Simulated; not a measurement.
According to DFT-r²SCAN with PAW potentials, ZnS in the 6H polytype structure (P6_3mc) relaxes to a = 3.809 Å, c = 18.690 Å. Zn on 2b has 4 nearest neighbours from 2.33 Å (tetrahedral); Zn on 2b has 4 nearest neighbours from 2.33 Å (tetrahedral); Zn on 2a has 4 nearest neighbours from 2.33 Å (tetrahedral); S on 2b has 4 nearest neighbours from 2.33 Å (tetrahedral). Its formation energy from the elements is -0.98 eV/atom, with no fitted shifts.

It is gapped at this level: 2.73 eV (direct). The valence maximum lies at Γ and the conduction minimum at Γ. HSE06 on the same cell gives 3.40 eV. Electrons at the band edge weigh 0.19 mₑ (isotropic).

The bulk modulus is 78.5 GPa. Bader charges are Zn +0.96 to +0.97, S -0.97 to -0.96 e.

The first step of the workflow began from a Materials Project structure, measured or hypothetical. Its sites differ from those of the usual phase in this space group: another stacking or structure type. The cell was relaxed with r²SCAN under the symmetry of its start; its stability against distortions is not shown here. The references are the lowest solids computed at this level, not always the standard phases.

Potentials: the later of the program's two PAW sets.
